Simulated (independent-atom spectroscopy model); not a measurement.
**X-ray reflectivity of MgO / Al₂O₃**

Model calculation of the specular X-ray reflectivity by Parratt recursion with Névot-Croce roughness and Henke factors; no beam divergence or background; θ is the grazing angle of incidence, not 2θ. Photon energy 8047.8 eV; layers from the top.

```tsv
layer	density (g/cm³)	thickness (nm)	roughness of its top (nm)
MgO	3.37	8.18	0.44
Al₂O₃	3.95	substrate	0.64
```

(θ (°), log₁₀ R): (0.100, 0.00), (0.150, -0.01), (0.200, -0.01), (0.250, -0.02), (0.300, -0.73), (0.350, -1.57), (0.400, -1.90), (0.450, -2.03), (0.500, -2.15), (0.550, -2.28), (0.600, -2.44), (0.650, -2.63), (0.700, -2.84), (0.750, -3.06), (0.800, -3.27), (0.850, -3.43), (0.900, -3.52), (0.950, -3.56), (1.000, -3.60), (1.050, -3.65), (1.100, -3.73), (1.150, -3.84), (1.200, -3.98), (1.250, -4.13), (1.300, -4.28), (1.350, -4.40), (1.400, -4.49), (1.450, -4.54), (1.500, -4.57), (1.550, -4.61), (1.600, -4.66), (1.650, -4.74), (1.700, -4.84), (1.750, -4.95), (1.800, -5.07), (1.850, -5.19), (1.900, -5.28), (1.950, -5.35), (2.000, -5.40), (2.050, -5.44), (2.100, -5.49), (2.150, -5.56), (2.200, -5.63), (2.250, -5.73), (2.300, -5.83), (2.350, -5.93), (2.400, -6.02), (2.450, -6.11), (2.500, -6.17), (2.550, -6.23)

The reflectivity stays below one half from 0.3° on. Away from its ends the grid shows no minima deeper than 0.02 in log₁₀ R, and log₁₀ R is -6.2 at 2.55°.
